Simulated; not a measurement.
# Cs2SnI6 (K2PtCl6 type, space group Fm-3m): energy against volume

Cs2SnI6 (K2PtCl6 type, space group Fm-3m)

```yaml
crystal:
  lattice:
    - [0.00000, 5.91911, 5.91911]
    - [5.91911, 0.00000, 5.91911]
    - [5.91911, 5.91911, 0.00000]
  atoms:
    - { symbol: Cs, position: [0.25000, 0.25000, 0.25000] }
    - { symbol: Cs, position: [0.75000, 0.75000, 0.75000] }
    - { symbol: Sn, position: [0.00000, 0.00000, 0.00000] }
    - { symbol: I, position: [0.75631, 0.24369, 0.24369] }
    - { symbol: I, position: [0.24369, 0.75631, 0.75631] }
    - { symbol: I, position: [0.24369, 0.75631, 0.24369] }
    - { symbol: I, position: [0.75631, 0.24369, 0.75631] }
    - { symbol: I, position: [0.24369, 0.24369, 0.75631] }
    - { symbol: I, position: [0.75631, 0.75631, 0.24369] }
```

E(V) scan at fixed shape, V₀ the volume above. The atoms relax within the cell's symmetry.

Level of theory: r2SCAN (plane waves to 500 eV, PAW, scalar-relativistic). k mesh 5×5×5 (Γ-centred), Fermi-Dirac smearing 0.05 eV. E stands for the smeared free energy. Stress and pressure are positive under compression. Cs2SnI6 was relaxed with its symmetry unable to fall. Spin-orbit coupling is left out, though I is heavy. The zero of ΔE is the relaxed starting cell.

```
V (Å³/cell)  ΔE (eV/atom)  P (GPa)
-----------  ------------  -------
348.40             0.0594     3.23
359.46             0.0380     2.39
370.52             0.0224     1.70
381.58             0.0116     1.13
392.64             0.0048     0.66
403.70             0.0011     0.30
414.76             0.0000     0.00
425.82             0.0010    -0.26
436.88             0.0036    -0.43
447.94             0.0075    -0.59
459.00             0.0125    -0.70
470.06             0.0182    -0.80
481.12             0.0246    -0.86
```

Read from the data:

The pressure at the smallest volume comes out as 3.23 GPa and the energy cost of the largest compression is 59.4 meV/atom. The energy cost of the largest expansion is 24.6 meV/atom, the bulk modulus B₀ (third-order Birch-Murnaghan fit) comes out as 10.1 GPa and the pressure derivative B₀′ (fit) comes out as 7.2. The equilibrium volume of the fit comes out as 46.08 Å³/atom and the pressure for 5 % compression (fit) comes out as 0.6 GPa.

The 13 points together took about 27 core-minutes (a rough figure).

(A scan under strain: stresses follow from slopes of the energy per volume, elastic moduli from its curvatures.)
